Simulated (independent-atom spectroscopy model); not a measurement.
## X-ray reflectivity of Ga₂O₃ / Si

Simulated: specular X-ray reflectivity by Parratt recursion with Névot-Croce roughness and Henke factors; no beam divergence or background; θ is the grazing angle of incidence, not 2θ. Photon energy 8047.8 eV; layers from the top.

```
layer  density (g/cm³)  thickness (nm)  roughness of its top (nm)
Ga₂O₃             5.71            2.54                       0.85
   Si             2.33       substrate                       0.33
```

(θ (°), log₁₀ R): (0.100, -0.01), (0.150, -0.01), (0.200, -0.03), (0.250, -0.60), (0.300, -0.98), (0.350, -1.23), (0.400, -1.43), (0.450, -1.60), (0.500, -1.76), (0.550, -1.90), (0.600, -2.04), (0.650, -2.17), (0.700, -2.31), (0.750, -2.44), (0.800, -2.57), (0.850, -2.70), (0.900, -2.83), (0.950, -2.97), (1.000, -3.11), (1.050, -3.25), (1.100, -3.40), (1.150, -3.55), (1.200, -3.71), (1.250, -3.87), (1.300, -4.04), (1.350, -4.21), (1.400, -4.38), (1.450, -4.56), (1.500, -4.72), (1.550, -4.87), (1.600, -5.00), (1.650, -5.10), (1.700, -5.17), (1.750, -5.21), (1.800, -5.24), (1.850, -5.27), (1.900, -5.29), (1.950, -5.31), (2.000, -5.34), (2.050, -5.37)

The reflectivity stays below one half from 0.25° on. Away from its ends the grid shows no minima deeper than 0.02 in log₁₀ R, and log₁₀ R is -5.4 at 2.05°.
